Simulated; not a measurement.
# Calculated with an electronic-structure code: InAsS, single run

input.yaml:

```yaml
crystal:
  lattice:
    - [5.098885, 0.0, 0.0]
    - [0.0, 6.128288, 0.0]
    - [-0.013029, 0.0, 3.73143]
  atoms:
    - { symbol: In, position: [0.24824, 0.0, 0.2448] }
    - { symbol: In, position: [0.75176, 0.5, 0.7552] }
    - { symbol: As, position: [0.04766, 0.37149, 0.25547] }
    - { symbol: As, position: [0.95234, 0.87149, 0.74453] }
    - { symbol: S, position: [0.44104, 0.62236, 0.24239] }
    - { symbol: S, position: [0.55896, 0.12236, 0.75761] }
  symmetry: { tolerance: 0.0003 }
kpoints:
  mp_grid: { grid: [4, 3, 5], shift: [0, 0, 0] }
magnetization:
  spin_polarized: false
scf:
  occupations: { method: fermi_dirac }
  max_iter: 60
hamiltonian:
  pseudopotentials: { kind: paw }
  xc: r2scan
  hubbard: { sites: [{ species: S, l: p, u_eff: -5.0 }] }
basis:
  ecutwfc: 500
output:
  forces: true
  stress: true
  eigenvalues: true
```

The command:

```bash
dft run input.yaml --threads 1 --pin off --max-ram 2560MiB --backend cpu --events-out ev --progress --plain --runs-dir out
```

Origin of the cell: a known structure type with other elements, at an estimated volume, so it need not be a known compound.

The smearing width isn't typed, so it takes its default of 0.1 eV.

Output (shortened):

```
SCF iter   1: F=—  HF=-22770.562904 eV  Δρ=4.79e-2  dr2=3.71e0  dr2_τ=5.97e-2
SCF iter   2: F=—  HF=-22770.130520 eV  Δρ=2.76e-2  dr2=1.28e0  dr2_τ=9.28e-3  defer=8
SCF iter   3: F=—  HF=-22769.849240 eV  Δρ=7.25e-3  dr2=2.05e-1  dr2_τ=2.53e-3  defer=8
SCF iter   4: F=—  HF=-22769.807185 eV  Δρ=3.91e-3  dr2=3.12e-2  dr2_τ=2.80e-4  defer=8
[… 2 lines left out …]
SCF iter   7: F=—  HF=-22769.806389 eV  Δρ=1.95e-4  dr2=6.10e-5  dr2_τ=2.46e-6  defer=7
SCF iter   8: F=—  HF=-22769.806405 eV  Δρ=6.09e-5  dr2=7.19e-6  dr2_τ=2.11e-7  defer=7
SCF iter   9: F=—  HF=-22769.806406 eV  Δρ=1.93e-5  dr2=5.81e-7  dr2_τ=1.11e-8  defer=7
SCF iter  10: F=-22769.806406 eV  HF=-22769.806406 eV  Δρ=5.24e-6  dr2=2.75e-8  dr2_τ=1.15e-9
SCF 1 converged in 10 iterations: F = -22769.806406 eV  dr2 = 2.75e-8
SCF converged after 10 iterations
Free energy (F): -22769.806406 eV
Harris-Foulkes:  -22769.806406 eV  (|F-HF|=3.25e-9)
Internal energy: -22769.756667 eV  (E = F + TS)
E sigma→0 (E₀):  -22769.781536 eV
Entropy (-TS):   -0.049739 eV (-8.290 meV/atom)
[… 23 lines left out …]
  atom   3  As     1.963186     1.249044     0.017500
  atom   4  As    -1.963186     1.249044    -0.017500
  atom   5  S     -1.456645    -1.279290     0.271001
  atom   6  S      1.456645    -1.279290    -0.271001
  max |Σ_I F_I| component: 1.73e-5 eV/Å
--- Stress (GPa, compression-positive) ---
       14.140641       0.000000      -0.650407
        0.000000      22.274871       0.000000
       -0.650407       0.000000      24.040940
  P = ⅓ Tr σ = 20.1522 GPa (201.522 kbar)
Occupation matrices written to <dir>
```

Question: What is wrong with this input?

Answer: It holds a negative U: `hamiltonian.hubbard` typed as { sites: [{ species: S, l: p, u_eff: -5.0 }] }. Self-consistency was reached. Its numbers aren't properties of the system.

It ran for 18 s of wall time on 1 CPU thread(s) of a shared host, from the program's own first density.
